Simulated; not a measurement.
ZrSiO4:
```xyz
12
Lattice="-3.3118 3.3118 2.9943 3.3118 -3.3118 2.9943 3.3118 3.3118 -2.9943" Properties=species:S:1:pos:R:3 pbc="T T T"
Zr     0.0000     3.3118     1.4972
Zr     0.0000     0.0000     0.0000
Si     3.3118     0.0000     1.4972
Si     0.0000     0.0000     2.9943
O      3.3118     2.0928    -1.0726
O      4.5308     0.0000     0.4246
O      0.0000     1.2190     1.9218
O      2.0928     0.0000     0.4246
O      3.3118     1.2190     2.5697
O      1.2190     0.0000     4.0669
O      3.3118    -1.2190     2.5697
O      2.0928     3.3118     1.0726
```

Relaxed with r²SCAN.

Task: Give the optical modes at the zone centre with their infrared and Raman activity from DFPT, r²SCAN in a plane-wave PAW code.

Result: Transverse frequencies, without the LO–TO term; a row sums one degenerate level.

| ω (cm⁻¹) | degeneracy | IR ((D/Å)²/amu) | Raman (Å⁴/amu) | activity | symmetry |
|---|---|---|---|---|---|
| 138 | 1 | 0.00 | 0 | silent | B1u |
| 199 | 2 | 0.00 | 2.9 | Raman | Eg |
| 212 | 1 | 0.00 | 3.1 | Raman | B1g |
| 220 | 2 | 0.00 | 6.8 | Raman | Eg |
| 252 | 1 | 0.00 | 0 | silent | A2g |
| 265 | 1 | 0.00 | 0.24 | Raman | B2g |
| 271 | 2 | 60.94 | 0 | IR | Eu |
| 327 | 1 | 43.38 | 0 | IR | A2u |
| 348 | 2 | 0.00 | 44 | Raman | Eg |
| 371 | 2 | 10.66 | 0 | IR | Eu |
| 386 | 1 | 0.00 | 1.6 | Raman | B1g |
| 405 | 1 | 0.00 | 0 | silent | A1u |
| 429 | 2 | 3.90 | 0 | IR | Eu |
| 434 | 1 | 0.00 | 48 | Raman | A1g |
| 542 | 2 | 0.00 | 0.060 | Raman | Eg |
| 562 | 1 | 0.00 | 0 | silent | B2u |
| 599 | 1 | 9.26 | 0 | IR | A2u |
| 632 | 1 | 0.00 | 1.2 | Raman | B1g |
| 868 | 2 | 120.12 | 0 | IR | Eu |
| 924 | 2 | 0.00 | 0.17 | Raman | Eg |
| 940 | 1 | 0.00 | 0 | silent | B2u |
| 969 | 1 | 0.00 | 21 | Raman | A1g |
| 977 | 1 | 50.17 | 0 | IR | A2u |
| 1011 | 1 | 0.00 | 230 | Raman | B1g |

Task: How high does the top mode go among those that the LO–TO term moves?

Result: 1029 cm⁻¹ for q along x, 1029 cm⁻¹ for q along y, 1099 cm⁻¹ for q along z.

Space group I4_1/amd. Symmetry was held in the r²SCAN relaxation; of distortions, only those at the zone centre were tested. No spin polarisation was allowed.

Potentials: the later of the program's two PAW sets.
